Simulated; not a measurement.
A run. Input:

Input:
```yaml
crystal:
  lattice:
    - [0.0, 2.176989, 2.176989]
    - [2.176989, 0.0, 2.176989]
    - [2.176989, 2.176989, 0.0]
  atoms:
    - { symbol: C, position: [0.75, 0.75, 0.75] }
    - { symbol: Si, position: [0.0, 0.0, 0.0] }
kpoints:
  mp_grid: { grid: [9, 9, 9] }
basis: { xc_grid: 2 }
hamiltonian:
  xc: pbesol
  pseudopotentials: { kind: paw }
scf:
  occupations: { method: gaussian, width: 0.05 }
relax:
  f_tol: 0.02
  max_steps: 150
  cell: {}
output: { eigenvalues: true }
```

Output (shortened):

```
Pseudopotential: C, paw, valence charge 4
Pseudopotential: Si, paw, valence charge 4
Functional definition: PBEsol
Crystal: 2 atoms, lattice volume = 20.635 Å³
Basis set: ecut = 420 eV, 411 PW (Γ), exchange–correlation on 48×48×48 points (8 copies of the dense FFT grid, shifted against one another)
Bands: 8, of which v1, the nominal top of the filled ones, is band 4 counted from 1 (3 counted from 0)
Symmetry: 24 space group operations
Space group: F-43m (ITA 216), of the structure as read, at distance tolerance 2.7e-5 Å
k-points: 35 of 729 (time reversal used)
SCF iter   1: F=—  HF=-868.710533 eV  |F-HF|=—  |Δ(HF+E_count)|=         —  Δρ=8.19e-3  dr2=1.67e-2  ethr=1.77e-3  ⟨swp⟩=5.5  Hψ=2291  notcnv=0
preconditioner: auto → none
SCF iter   2: F=—  HF=-868.705937 eV  |F-HF|=—  |Δ(HF+E_count)|=   4.60e-3  Δρ=2.39e-3  dr2=9.70e-4  ethr=2.09e-4  ⟨swp⟩=2.6  Hψ=754  notcnv=0
SCF iter   3: F=—  HF=-868.705666 eV  |F-HF|=—  |Δ(HF+E_count)|=   2.71e-4  Δρ=7.40e-4  dr2=7.13e-5  ethr=1.21e-5  ⟨swp⟩=2.7  Hψ=416  notcnv=0
SCF iter   4: F=—  HF=-868.705668 eV  |F-HF|=—  |Δ(HF+E_count)|=   2.05e-6  Δρ=9.91e-5  dr2=9.10e-7  ethr=8.91e-7  ⟨swp⟩=2.0  Hψ=420  notcnv=0
iter 5 did not close the SCF: its close was put off for the readings that it lacked (scf_convergence_deferred on its scf_iter line)
SCF iter   5: F=-868.705668 eV  HF=-868.705668 eV  |F-HF|=8.37e-9  |Δ(HF+E_count)|=   6.14e-7  Δρ=8.36e-6  dr2=1.43e-8  ethr=1.14e-8  ⟨swp⟩=2.2  Hψ=415  notcnv=0
SCF iter   6: F=-868.705668 eV  HF=-868.705668 eV  |F-HF|=3.35e-11  |Δ(HF+E_count)|=   4.15e-9  Δρ=1.83e-6  dr2=4.64e-10  ethr=1.78e-10  ⟨swp⟩=2.0  Hψ=877  notcnv=0
SCF 1 converged in 6 iterations: F = -868.705668 eV  dr2 = 4.64e-10
relax step   1: F+E_penalty+E_count = -868.70566840 eV  Δ(F+E_penalty+E_count) = +0.000e0 eV  max|allowed force component| = 3.886e-16 eV/Å  Δτ_max = 0.0000 Å  P = +0.436 GPa  Ω = 20.635 Å³  (6 SCF iters, dr2 threshold 1.00e-7 eV, accepted)
Crystal: 2 atoms, lattice volume = 20.656 Å³
iter 1 solved again at ethr=2.18e-7 eV; its pass at ethr=3.10e-3 eV (dr2=1.74e-5 eV) is discarded
SCF iter   1: F=—  HF=-868.705678 eV  |F-HF|=—  |Δ(HF+E_count)|=         —  Δρ=2.59e-4  dr2=1.71e-5  ethr=2.18e-7  ⟨swp⟩=1.0  Hψ=2328  notcnv=0
preconditioner: auto → none
SCF iter   2: F=—  HF=-868.705672 eV  |F-HF|=—  |Δ(HF+E_count)|=   6.75e-6  Δρ=6.61e-5  dr2=7.80e-7  ethr=2.14e-7  ⟨swp⟩=2.4  Hψ=405  notcnv=0
SCF iter   3: F=-868.705671 eV  HF=-868.705671 eV  |F-HF|=2.01e-8  |Δ(HF+E_count)|=   2.49e-7  Δρ=1.85e-5  dr2=6.32e-8  ethr=2.50e-9  ⟨swp⟩=5.1  Hψ=1408  notcnv=0
SCF 2 converged in 3 iterations: F = -868.705671 eV  dr2 = 6.32e-8
relax step   2: F+E_penalty+E_count = -868.70567142 eV  Δ(F+E_penalty+E_count) = -3.019e-6 eV  max|allowed force component| = 1.272e-16 eV/Å  Δτ_max = 0.0000 Å  P = +0.203 GPa  Ω = 20.656 Å³  energy of the carried Pulay correction = -3.940e-5 eV  (3 SCF …
Crystal: 2 atoms, lattice volume = 20.675 Å³
iter 1 solved again at ethr=1.78e-7 eV; its pass at ethr=3.10e-3 eV (dr2=1.43e-5 eV) is discarded
SCF iter   1: F=—  HF=-868.705655 eV  |F-HF|=—  |Δ(HF+E_count)|=         —  Δρ=2.32e-4  dr2=1.40e-5  ethr=1.78e-7  ⟨swp⟩=1.0  Hψ=2329  notcnv=0
preconditioner: auto → none
SCF iter   2: F=—  HF=-868.705649 eV  |F-HF|=—  |Δ(HF+E_count)|=   5.82e-6  Δρ=6.43e-5  dr2=6.95e-7  ethr=1.75e-7  ⟨swp⟩=2.4  Hψ=403  notcnv=0
SCF iter   3: F=-868.705649 eV  HF=-868.705649 eV  |F-HF|=2.04e-8  |Δ(HF+E_count)|=   2.12e-7  Δρ=2.03e-5  dr2=7.46e-8  ethr=1.29e-9  ⟨swp⟩=5.1  Hψ=1396  notcnv=0
SCF 3 converged in 3 iterations: F = -868.705649 eV  dr2 = 7.46e-8
relax step   3: F+E_penalty+E_count = -868.70564863 eV  Δ(F+E_penalty+E_count) = +2.279e-5 eV  max|allowed force component| = 1.272e-16 eV/Å  Δτ_max = 0.0000 Å  P =  0.000 GPa  Ω = 20.675 Å³  energy of the carried Pulay correction = -7.394e-5 eV  (3 SCF …
Crystal: 2 atoms, lattice volume = 20.675 Å³
iter 1 solved again at ethr=1.23e-7 eV; its pass at ethr=3.10e-3 eV (dr2=9.80e-6 eV) is discarded
SCF iter   1: F=—  HF=-868.705734 eV  |F-HF|=—  |Δ(HF+E_count)|=         —  Δρ=2.41e-5  dr2=7.68e-8  ethr=1.23e-7  ⟨swp⟩=3.0  Hψ=3055  notcnv=0
preconditioner: auto → none
SCF iter   2: F=—  HF=-868.705732 eV  |F-HF|=—  |Δ(HF+E_count)|=   1.87e-6  Δρ=1.14e-5  dr2=1.51e-8  ethr=9.60e-10  ⟨swp⟩=1.4  Hψ=308  notcnv=0
SCF iter   3: F=—  HF=-868.705732 eV  |F-HF|=—  |Δ(HF+E_count)|=   6.82e-9  Δρ=9.14e-7  dr2=1.26e-10  ethr=1.89e-10  ⟨swp⟩=2.0  Hψ=420  notcnv=0
SCF iter   4: F=—  HF=-868.705732 eV  |F-HF|=—  |Δ(HF+E_count)|=  6.74e-11  Δρ=4.83e-7  dr2=4.78e-11  ethr=1.00e-12  ⟨swp⟩=6.0  Hψ=1079  notcnv=0
SCF iter   5: F=-868.705732 eV  HF=-868.705732 eV  |F-HF|=5.68e-13  |Δ(HF+E_count)|=  1.31e-11  Δρ=6.03e-8  dr2=2.97e-13  ethr=1.00e-12  ⟨swp⟩=5.1  Hψ=982  notcnv=0
SCF 4 converged in 5 iterations: F = -868.705732 eV  dr2 = 2.97e-13
relax step   4: F+E_penalty+E_count = -868.70573197 eV  Δ(F+E_penalty+E_count) = -8.334e-5 eV  max|allowed force component| = 9.714e-17 eV/Å  Δτ_max = 0.0000 Å  P = +0.006 GPa  Ω = 20.675 Å³  stress off target by 5.82e-3 GPa  SCF on the basis re-selected at …
basis re-selected at this cell: Δ(F+E_penalty+E_count) = -8.334e-5 eV, ΔP = +0.006 GPa vs the last step
the relaxation is at rest under the 24 symmetry operations that the run kept from its start: a minimum is not shown …
SCF converged after 5 iterations
Stability not checked: this state was not tested for a lower state beside it, because too few of the mixer's solves of this state at the end of the SCF gave a …
Free energy (F): -868.705732 eV
Harris-Foulkes:  -868.705732 eV  (|F-HF|=5.68e-13)
Internal energy: -868.705732 eV  (E = F + TS)
E sigma→0 (E₀):  -868.705732 eV
Fermi energy:    10.122731 eV
--- Per-component energies (eV) ---
  E_band       = 28.140482
  E_kinetic    = 135.298627
  E_local      = -103.743987  (includes V_loc(G=0)·N_el)
  E_nonlocal   = 51.990260
  E_hartree    = 31.529139
  E_xc         = -104.624091
  E_vxc        = -109.153391  (∫ρ·V_xc dr)
  E_paw        = -594.345370  (= ΣΔE_a)
  E_vpaw       = -9.309319  (= ΣTr[D̂ρ^β])
  E_aug_tail   = 0.000011  (compensation charges beyond the density's cutoff)
  E_ewald      = -284.862983
  E_core_change = 0.052661  (= ΣΔE_core)
  E_smearing   =  0.000000  (= −TS)
  E_closure    =  0.000000  (closes the sum)
  Σ components = -868.705732   (vs F -868.705732, Δ=0.00e0)
  [band-id]    e_kinetic+e_local+e_nonlocal+2·e_hartree+e_vxc+e_vpaw+e_augmentation_tail = 28.140481   (vs E_band 28.140482, Δ=-8.05e-7)
--- Forces (eV/Å), atoms counted from 1 ---
  atom   1  C      0.00000000     0.00000000     0.00000000
  atom   2  Si     0.00000000     0.00000000     0.00000000
  max |Σ_I F_I| component: 1.85e-17 eV/Å
--- Stress (GPa, compression-positive) ---
        0.005821       0.000000       0.000000
        0.000000       0.005821       0.000000
        0.000000       0.000000       0.005821
  P = ⅓ Tr σ = 0.0058 GPa (0.058 kbar)
--- Band table (eV; the first three rows and the last of 35) ---
  k-point 0: bands = ["-5.9988", "9.4291", "9.4291", "9.4291", "15.6060", "16.6773", "16.6773", "16.6773"]
  k-point 1: bands = ["-5.7566", "8.2088", "9.2656", "9.2656", "15.8587", "16.9691", "16.9691", "17.0566"]
  k-point 2: bands = ["-5.0435", "5.7649", "8.9107", "8.9107", "15.4717", "17.2958", "17.2958", "18.4090"]
  k-point 34: bands = ["-0.9300", "2.4221", "4.2769", "5.2598", "14.4062", "18.1281", "18.3945", "20.5577"]
--- Relaxed structure (3 steps of the walk, 3 accepted, 1 SCFs on fresh bases) ---
  F+E_penalty+E_count = -868.70573197 eV   max|allowed force component| = 9.714e-17 eV/Å   (the final SCF, on the basis selected at the relaxed cell)
  cell:  # Å, volume = 20.6747 Å³
    - [0.0, 2.178394155398034, 2.178394155398034]
    - [2.178394155398034, 0.0, 2.178394155398034]
    - [2.178394155398034, 2.178394155398034, 0.0]
  atoms:
    - { symbol: C, position: [0.7500000000000001, 0.7500000000000001, 0.7500000000000001] }
    - { symbol: Si, position: [0.0, 0.0, 0.0] }
```

Cost: about 4 core-seconds (a rough figure) on shared cores.

Symmetry was held in this PBEsol relaxation.

Potentials: the later of the program's two PAW sets.

The program is a plane-wave DFT code.
